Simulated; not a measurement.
A starting guess for TiO2:

```yaml
crystal:
  lattice:
    - [4.59220, 0.00000, 0.00000]
    - [0.00000, 4.59220, 0.00000]
    - [0.00000, 0.00000, 2.95740]
  atoms:
    - { symbol: Ti, position: [0.00000, 0.00000, 0.00000] }
    - { symbol: Ti, position: [0.50000, 0.50000, 0.50000] }
    - { symbol: O, position: [0.30496, 0.30496, 0.00000] }
    - { symbol: O, position: [0.80496, 0.19504, 0.50000] }
    - { symbol: O, position: [0.19504, 0.80496, 0.50000] }
    - { symbol: O, position: [0.69504, 0.69504, 0.00000] }
```

Task: What pressure and largest force component does DFT-PBE with PAW potentials find here?

Result: 5.4 GPa and 0.07 eV/Å.

Task: Cell and atoms are relaxed under the start's symmetry. What changes?

Result: The volume grows by 2.5 % and the energy changes by -4 meV/atom; space group P4_2/mnm. Structure at the end of this first relaxation, on a coarse k-mesh:
```yaml
crystal:
  lattice:
    - [4.64324, 0.00000, 0.00000]
    - [0.00000, 4.64324, 0.00000]
    - [0.00000, 0.00000, 2.96392]
  atoms:
    - { symbol: Ti, position: [0.00000, 0.00000, 0.00000] }
    - { symbol: Ti, position: [0.50000, 0.50000, 0.50000] }
    - { symbol: O, position: [0.30513, 0.30513, 0.00000] }
    - { symbol: O, position: [0.80513, 0.19487, 0.50000] }
    - { symbol: O, position: [0.19487, 0.80513, 0.50000] }
    - { symbol: O, position: [0.69487, 0.69487, 0.00000] }
```

The cell was relaxed with PBE under the symmetry of its start. The run is not spin-polarised.

Potentials: the later of the program's two PAW sets.
